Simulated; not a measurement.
Problem. Free-standing sheets of Ge2H, diamond (111) sheet of 2 bilayers layer and HfGe2N4, MA2Z4 (octahedral core, outer Z over the far inner Z)-type layer are relaxed with plane-wave PAW PBE. Aligned at the vacuum level, what band offsets and what type of junction result?

Solution. Ge2H: VBM -4.64, CBM -4.05 eV; HfGe2N4: VBM -6.34, CBM -5.16 eV. Valence offset 1.70 eV (Ge2H higher), conduction offset 1.11 eV (HfGe2N4 lower): type III (broken gap).

Mismatch of the primitive lattice constants: 4.066 against 3.165 Å, 28.5 %.

Natural alignment of Kohn–Sham levels: no interface dipole, strain or quasiparticle shift.

All cells were relaxed under the symmetry of their starts (and spin orders); stability against distortions was not tested throughout. Rows with no word on spin ran without spin polarisation. Spin–orbit coupling is left out wherever it is not named. Constructed layers (a layer type filled with these elements): Ge2H, diamond (111) sheet of 2 bilayers layer; HfGe2N4, MA2Z4 (octahedral core, outer Z over the far inner Z)-type layer.

Potentials: the later of the program's two PAW sets.
